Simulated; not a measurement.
A distorted cell of W2C (CdI2 type, space group P-3m1):

```
W2C
1.0
    3.08451     0.00000     0.00000
   -1.54225     2.67126     0.00000
    0.00000     0.00000     4.73268
C W
1 2
Direct
  0.00000   0.00000   0.00000
  0.33333   0.66667   0.25220
  0.66667   0.33333   0.74780
```

The numbers are results of PBE-D3(BJ) (plane waves to 420 eV, PAW, scalar-relativistic), not measurements. k mesh 18×18×10 (Γ-centred), Fermi-Dirac smearing 0.05 eV. Energies are smeared free energies. Compression counts positive. Spin-orbit coupling is left out, though W is heavy. W2C is run without spin polarisation. W2C was placed on the CdI2 prototype, with carbon on the Cd site; this is one of several carbon orderings reported for W2C. W2C was relaxed with its symmetry unable to fall.

Question: Give the stress tensor in GPa and the pressure.

Answer: 
```
  -13.9      0.0      0.0
    0.0    -13.9      0.0
    0.0      0.0    -15.8
```
The pressure, a third of the trace, is -14.5 GPa.

Question: It is the relaxed cell scaled evenly to V/V₀ = 1.050, atoms relaxed where free. What is its energy relative to the relaxed cell?

Answer: 29 meV/atom.

(A scan under strain: stresses follow from slopes of the energy per volume, elastic moduli from its curvatures.)
